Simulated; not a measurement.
A distorted cell of VN (rock salt):

```xyz
2
Lattice="0.0000 2.0284 2.0284 2.0284 0.0000 2.0284 2.0284 2.0284 0.0000" Properties=species:S:1:pos:R:3 pbc="T T T"
N      0.0000     0.0000     0.0000
V      2.0284     2.0284     2.0284
```

Computed with r2SCAN (plane waves to 500 eV, PAW, scalar-relativistic). k mesh 19×19×19 (Γ-centred), Fermi-Dirac smearing 0.05 eV. The energy includes the smearing's −TS. Stress and pressure are positive under compression. The magnetic moment jumps within the scan, so the points may not all belong to one state, and nothing is fitted. Relaxed VN ends ferromagnetic. VN was relaxed with its symmetry unable to fall. The magnetic order is the one the run started from; other orders were not tried.

Q: Give the stress tensor in GPa and the pressure.

A: 
```
   11.6      0.0      0.0
    0.0     11.6      0.0
    0.0      0.0     11.6
```
The pressure, a third of the trace, is 11.6 GPa.

Q: It is the relaxed cell scaled evenly to V/V₀ = 0.967, atoms relaxed where free. What is its energy relative to the relaxed cell?

A: 10 meV/atom.

(A scan under strain: stresses follow from slopes of the energy per volume, elastic moduli from its curvatures.)
